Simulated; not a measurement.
**Property card for Te3As2**

Te3As2:
```
CELL_PARAMETERS angstrom
      4.07816     0.00000     0.00000
     -2.03908     3.53179     0.00000
      0.00000     0.00000    10.47576
ATOMIC_POSITIONS crystal
  As 0.33333 0.66667 0.17816
  As 0.66667 0.33333 0.82184
  Te 0.00000 0.00000 0.00000
  Te 0.33333 0.66667 0.66922
  Te 0.66667 0.33333 0.33078
```

Space group P-3m1 (No. 164), La2O3 or Ni2Al3 type; conventional cell a = 4.078 Å, b = 4.078 Å, c = 10.476 Å, α = 90.00°, β = 90.00°, γ = 120.00°.

Method: DFT-PBE with PAW potentials. The cell and atoms are relaxed at this level. Other levels are named where they apply.

Cell and energy:

- Volume per atom: 30.18 Å³
- Density: 5.86 g/cm³
- Formation energy from the elements (no fitted shifts): -0.001 eV/atom

Electronic structure:

- Band gap = 0.31 eV (indirect)
- Valence-band maximum = off the standard path, at k = (-0.005, 0.156, 0.331) in fractions of the reciprocal vectors
- Conduction-band minimum = off the standard path, at k = (-0.100, 0.000, 0.385) in fractions of the reciprocal vectors
- Smallest direct gap on the standard path = 0.44 eV
- Electron effective mass = 0.053, 0.056, 0.15 mₑ (principal values)
- Hole effective mass = 0.14, 0.43, 2.4 mₑ (principal values)

A made-up cell: these elements were put on the sites of a structure type; neither database checked (COD, Materials Project) lists it. COD files the formula under space group No. 12. Whether it is the stable phase at ambient conditions was not checked. The PBE relaxation kept the symmetry of its start; whether a distortion lowers the energy is not shown. The references are the lowest solids computed at this level, not always the standard phases. Scalar-relativistic: spin–orbit coupling is off unless named, which matters more the heavier the elements.

Potentials: the later of the program's two PAW sets.
